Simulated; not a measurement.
Input file for the program:

Input:
```yaml
crystal:
  lattice:
    - [1.4855669641, 0.8576924866, 6.0891202325]
    - [-1.4855669641, 0.8576924866, 6.0891202325]
    - [0.0, -1.7153849732, 6.0891202325]
  atoms:
    - { symbol: Rh, position: [0.5, 0.5, 0.5] }
    - { symbol: Pd, position: [0.0, 0.0, 0.0] }
    - { symbol: N, position: [0.8930858707, 0.8930858707, 0.8930858707] }
    - { symbol: N, position: [0.1069141293, 0.1069141293, 0.1069141293] }
kpoints:
  mp_grid: { grid: [16, 16, 16] }
hamiltonian:
  xc: r2scan
  pseudopotentials: { kind: paw }
scf:
  occupations: { method: gaussian, width: 0.05 }
relax:
  f_tol: 0.002
  max_steps: 60
  cell: { stress_tol: 0.03 }
output: { eigenvalues: true }
```

Output (shortened):

```
basis.fft_grid_basis auto: the FFT boxes are laid along the combinations [[1, 0, -1], [0, 1, -1], [0, 0, 1]] of the cell's own vectors, 2.971, 2.971 and 6.326 …
Pseudopotential: Rh, paw, valence charge 17
Pseudopotential: Pd, paw, valence charge 18
Pseudopotential: N, paw, valence charge 5
Functional definition: r2SCAN
Crystal: 4 atoms, lattice volume = 46.551 Å³
Basis set: ecut = 500 eV, 1205 PW (Γ), FFT grids on a1−a3, a2−a3, a3, exchange–correlation on 96×96×192 points (64 copies of the dense FFT grid, shifted against one another)
Bands: 27, of which v1, the nominal top of the filled ones, is band 23 counted from 1 (22 counted from 0)
Symmetry: 12 space group operations
Space group: R-3m (ITA 166), of the structure as read, at distance tolerance 3.6e-5 Å
k-points: 417 of 4096
SCF 1 converged in 10 iterations: F = -14168.254124 eV  dr2 = 1.19e-8
relax step   1: F+E_penalty+E_count = -14168.25412357 eV  Δ(F+E_penalty+E_count) = +0.000e0 eV  max|allowed force component| = 1.212e-1 eV/Å  Δτ_max = 0.0000 Å  P = -0.199 GPa  Ω = 46.551 Å³  (10 SCF iters, dr2 threshold 1.00e-7 eV, accepted)
Crystal: 4 atoms, lattice volume = 46.388 Å³
SCF 2 converged in 7 iterations: F = -14168.255542 eV  dr2 = 5.18e-8
relax step   2: F+E_penalty+E_count = -14168.25554199 eV  Δ(F+E_penalty+E_count) = -1.418e-3 eV  max|allowed force component| = 6.444e-2 eV/Å  Δτ_max = 0.0062 Å  P = +0.133 GPa  Ω = 46.388 Å³  energy of the carried Pulay correction = +1.446e-4 eV  (7 SCF …
Crystal: 4 atoms, lattice volume = 46.405 Å³
SCF 3 converged in 5 iterations: F = -14168.255700 eV  dr2 = 2.19e-7
relax step   3: F+E_penalty+E_count = -14168.25569999 eV  Δ(F+E_penalty+E_count) = -1.580e-4 eV  max|allowed force component| = 3.275e-3 eV/Å  Δτ_max = 0.0032 Å  P = -0.104 GPa  Ω = 46.405 Å³  energy of the carried Pulay correction = +1.297e-4 eV  (5 SCF …
Crystal: 4 atoms, lattice volume = 46.384 Å³
SCF 4 converged in 5 iterations: F = -14168.255725 eV  dr2 = 1.42e-8
relax step   4: F+E_penalty+E_count = -14168.25572522 eV  Δ(F+E_penalty+E_count) = -2.523e-5 eV  max|allowed force component| = 1.746e-3 eV/Å  Δτ_max = 0.0002 Å  P = +0.031 GPa  Ω = 46.384 Å³  energy of the carried Pulay correction = +1.480e-4 eV  (5 SCF …
Crystal: 4 atoms, lattice volume = 46.389 Å³
SCF 5 converged in 4 iterations: F = -14168.255722 eV  dr2 = 7.52e-9
relax step   5: F+E_penalty+E_count = -14168.25572154 eV  Δ(F+E_penalty+E_count) = +3.683e-6 eV  max|allowed force component| = 5.208e-5 eV/Å  Δτ_max = 0.0000 Å  P = +0.000 GPa  Ω = 46.389 Å³  energy of the carried Pulay correction = +1.434e-4 eV  (4 SCF …
Crystal: 4 atoms, lattice volume = 46.389 Å³
SCF 6 converged in 8 iterations: F = -14168.255596 eV  dr2 = 1.41e-12
relax step   6: F+E_penalty+E_count = -14168.25559563 eV  Δ(F+E_penalty+E_count) = +1.259e-4 eV  max|allowed force component| = 5.787e-5 eV/Å  Δτ_max = 0.0000 Å  P = -0.001 GPa  Ω = 46.389 Å³  stress off target by 1.47e-2 GPa  SCF on the basis re-selected at …
SCF converged after 8 iterations
Free energy (F): -14168.255596 eV
Harris-Foulkes:  -14168.255596 eV  (|F-HF|=5.46e-12)
Internal energy: -14168.250987 eV  (E = F + TS)
E sigma→0 (E₀):  -14168.253292 eV
Entropy (-TS):   -0.004608 eV (-1.152 meV/atom)
Fermi energy:    15.031256 eV
--- Per-component energies (eV) ---
  E_band       = -414.022347
  E_kinetic    = 1341.876949
  E_local      = -4426.409100  (includes V_loc(G=0)·N_el)
  E_nonlocal   = 661.557850
  E_hartree    = 1664.607532
  E_xc         = -493.470225
  E_vxc        = -711.223185  (∫ρ·V_xc dr)
  E_paw        = -7630.808509  (= ΣΔE_a)
  E_vpaw       = -656.654688  (= ΣTr[D̂ρ^β])
  E_aug_tail   = 0.000843  (compensation charges beyond the density's cutoff)
  E_vtau       = 47.613936  (kinetic-family band-sum trace: ∫τ·v_τ [+ j·A + Jᵃ·Aᵃ] dr)
  E_ewald      = -5284.725151
  E_core_change = -0.881175  (= ΣΔE_core)
  E_smearing   = -0.004608  (= −TS)
  E_closure    = 0.000000  (closes the sum)
  Σ components = -14168.255596   (vs F -14168.255596, Δ=0.00e0)
--- Forces (eV/Å), atoms counted from 1 ---
  atom   1  Rh     0.00000000     0.00000000     0.00000000
  atom   2  Pd     0.00000000     0.00000000     0.00000000
  atom   3  N      0.00000000     0.00000000     0.00005787
  atom   4  N      0.00000000     0.00000000    -0.00005787
  max |Σ_I F_I| component: 1.85e-17 eV/Å
--- Stress (GPa, compression-positive) ---
       -0.008293       0.000000       0.000000
        0.000000      -0.008293       0.000000
        0.000000       0.000000       0.014656
  P = ⅓ Tr σ = -0.0006 GPa (-0.006 kbar)
--- Band table (eV; the first three rows and the last of 417) ---
  k-point 0: bands = ["-71.9979", "-66.5692", "-37.2810", "-36.5956", "-36.5956", "-33.5872", "-33.5872", "-33.5501", "-2.1666", "0.1281", "6.7934", "8.7802", "8.7802", "10.2492", "12.3082", "12.3082", "12.5824", "12.5824", "12.7925", "13.0948", "13.0948", …
  k-point 1: bands = ["-71.9974", "-66.5682", "-37.2804", "-36.6009", "-36.5969", "-33.5968", "-33.5894", "-33.5485", "-2.1053", "0.1087", "6.8613", "8.7125", "8.8280", "10.3168", "12.2156", "12.3128", "12.4730", "12.5718", "12.8805", "12.9519", "13.0275", …
  k-point 2: bands = ["-71.9960", "-66.5656", "-37.2787", "-36.6162", "-36.6008", "-33.6242", "-33.5958", "-33.5439", "-1.9276", "0.0531", "7.0578", "8.5583", "8.9610", "10.4822", "11.8279", "12.1660", "12.3096", "12.6553", "12.7403", "12.7891", "13.2210", …
  k-point 416: bands = ["-71.9979", "-66.5692", "-37.2809", "-36.5956", "-36.5956", "-33.5872", "-33.5872", "-33.5504", "-1.8521", "-0.4469", "8.1273", "8.9005", "8.9005", "9.8951", "10.7886", "12.0570", "12.0570", "12.3736", "12.3736", "12.6637", "12.6637", …
--- Relaxed structure (5 steps of the walk, 5 accepted, 1 SCFs on fresh bases) ---
  F+E_penalty+E_count = -14168.25559563 eV   max|allowed force component| = 5.787e-5 eV/Å   (the final SCF, on the basis selected at the relaxed cell)
  cell:  # Å, volume = 46.3895 Å³
    - [1.4810250818654833, 0.8550702296916239, 6.1052603064513935]
    - [-1.4810250818654833, 0.8550702296916239, 6.1052603064513935]
    - [0.0, -1.7101404593832494, 6.1052603064513935]
  atoms:
    - { symbol: Rh, position: [0.49999999999999983, 0.49999999999999983, 0.49999999999999983] }
    - { symbol: Pd, position: [0.0, 0.0, 0.0] }
    - { symbol: N, position: [0.8935901790121015, 0.8935901790121015, 0.8935901790121015] }
    - { symbol: N, position: [0.10640982098789852, 0.10640982098789852, 0.10640982098789852] }
```

Cost: roughly 5 core-minutes on shared cores.

The start of the workflow was typed in or built on a structure type; neither database checked (COD, Materials Project) lists it. Its standing as an ambient phase is unchecked. The cell was relaxed with r²SCAN under the symmetry of its start; whether a distortion lowers the energy is not shown. No spin polarisation was allowed. Its formation energy is positive at this level, so the cell may be metastable or incomplete. Scalar-relativistic: spin–orbit coupling is off unless named, which matters more the heavier the elements.

Potentials: the later of the program's two PAW sets.

The program is a plane-wave DFT code.
